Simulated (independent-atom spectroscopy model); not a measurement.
# X-ray reflectivity of La / MgO / Sn / Al₂O₃

Simulated: specular X-ray reflectivity by Parratt recursion with Névot-Croce roughness and Henke factors; no beam divergence or background; θ is the grazing angle of incidence, not 2θ. Photon energy 6930.3 eV; layers from the top.

| layer | density (g/cm³) | thickness (nm) | roughness of its top (nm) |
| --- | --- | --- | --- |
| La | 5.59 | 22 | 0.43 |
| MgO | 3.36 | 14.5 | 0.37 |
| Sn | 6.53 | 8.9 | 0.59 |
| Al₂O₃ | 3.95 | substrate | 0.79 |

| θ (°) | log₁₀ R |
| --- | --- |
| 0.08 | -0.05 |
| 0.11 | -0.07 |
| 0.14 | -0.09 |
| 0.17 | -0.11 |
| 0.2 | -0.14 |
| 0.23 | -0.17 |
| 0.26 | -0.21 |
| 0.29 | -0.28 |
| 0.32 | -0.39 |
| 0.35 | -0.50 |
| 0.38 | -0.77 |
| 0.41 | -1.22 |
| 0.44 | -1.09 |
| 0.47 | -1.52 |
| 0.5 | -1.60 |
| 0.53 | -1.38 |
| 0.56 | -1.76 |
| 0.59 | -2.50 |
| 0.62 | -2.04 |
| 0.65 | -2.00 |
| 0.68 | -2.15 |
| 0.71 | -2.30 |
| 0.74 | -2.51 |
| 0.77 | -2.54 |
| 0.8 | -2.53 |
| 0.83 | -2.92 |
| 0.86 | -3.01 |
| 0.89 | -2.50 |
| 0.92 | -2.45 |
| 0.95 | -2.88 |
| 0.98 | -3.78 |
| 1.01 | -3.05 |
| 1.04 | -2.95 |
| 1.07 | -3.30 |
| 1.1 | -3.41 |
| 1.13 | -3.12 |
| 1.16 | -3.11 |
| 1.19 | -3.37 |
| 1.22 | -3.76 |
| 1.25 | -3.96 |
| 1.28 | -3.63 |
| 1.31 | -3.36 |
| 1.34 | -3.38 |
| 1.37 | -3.72 |
| 1.4 | -4.08 |
| 1.43 | -3.77 |
| 1.46 | -3.76 |
| 1.49 | -4.28 |
| 1.52 | -4.28 |
| 1.55 | -3.73 |

The reflectivity stays below one half from 0.32° on. Away from its ends the grid shows 9 minima deeper than 0.02 in log₁₀ R, and log₁₀ R is -3.7 at 1.55°. Above the critical angle this step would barely resolve the fastest fringes.
